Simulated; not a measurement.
# TeSe$_{2}$: from a first guess to the relaxed fluorite type

First guess:

```yaml
crystal:
  lattice:
    - [0.00000, 3.01082, 3.01082]
    - [3.01082, 0.00000, 3.01082]
    - [3.01082, 3.01082, 0.00000]
  atoms:
    - { symbol: Te, position: [0.00000, 0.00000, 0.00000] }
    - { symbol: Se, position: [0.25000, 0.25000, 0.25000] }
    - { symbol: Se, position: [0.75000, 0.75000, 0.75000] }
```

The calculation used DFT, PBE, PAW with the program's default frozen-core files, scalar-relativistic.

Cell and atoms relax within the symmetry of the start on a 12×12×12 k mesh with 0.08 eV Fermi–Dirac smearing.

The start is built from a prototype, known or not as a phase of this compound; the cutoff is 420 eV.

Spin–orbit coupling is left out, though it moves levels of the heavy atoms by tenths of an eV or more.

What is the pressure of the first guess?

55.2 GPa.

What does it relax to?

a = 6.919 Å, b = 6.919 Å, c = 6.919 Å, α = 90.00°, β = 90.00°, γ = 90.00° (conventional cell), 27.60 Å³ per atom:
Space group Fm-3m (No. 225). a = 6.919 Å, b = 6.919 Å, c = 6.919 Å, α = 90.00°, β = 90.00°, γ = 90.00°
```
atom  site  symmetry       x       y       z
  Te    4a      m-3m  0.0000  0.0000  0.0000
  Se    8c      -43m  0.2500  0.7500  0.7500
```

How much energy does the relaxation release?

1130 meV/atom.

The run behind this (3 atoms in its input) took 68 s on one thread (processor not recorded). The program was a development build.
